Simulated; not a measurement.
Relaxed BiPt (NiAs type):

```
BiPt
1.0
    4.42671     0.00000     0.00000
   -2.21335     3.83364     0.00000
    0.00000     0.00000     5.57471
Bi Pt
2 2
Cartesian
  0.00000   2.55576   1.39368
  2.21335   1.27788   4.18103
  0.00000   0.00000   2.78735
  0.00000   0.00000   0.00000
```

Method: PBE (plane waves to 420 eV, PAW, scalar-relativistic). k mesh 10×10×7 (Γ-centred), Fermi-Dirac smearing 0.05 eV. With partly filled bands, energies and forces of such displacements shift with the k mesh and the smearing. BiPt is run without spin polarisation. BiPt was relaxed with its symmetry unable to fall. Spin-orbit coupling is left out, though Bi and Pt are heavy.

One atom of the cell was then moved (with its periodic images), all else fixed, and the forces (eV/Å) came out as:

```json
[
 {"atom": "Bi1", "Fx": "-1.199", "Fy": "0.692", "Fz": "-0.962"},
 {"atom": "Bi2", "Fx": "0.200", "Fy": "-0.115", "Fz": "0.468"},
 {"atom": "Pt3", "Fx": "0.713", "Fy": "-0.412", "Fz": "0.505"},
 {"atom": "Pt4", "Fx": "0.286", "Fy": "-0.165", "Fz": "-0.011"}
]
```

Which atom was moved, and by which vector (Å)?

Bi1, by (0.26, -0.15, 0.17), 0.35 Å in all.

(For displaced atoms, the force is minus the slope of the energy, and its curvature is a force constant, which sets phonon frequencies.)
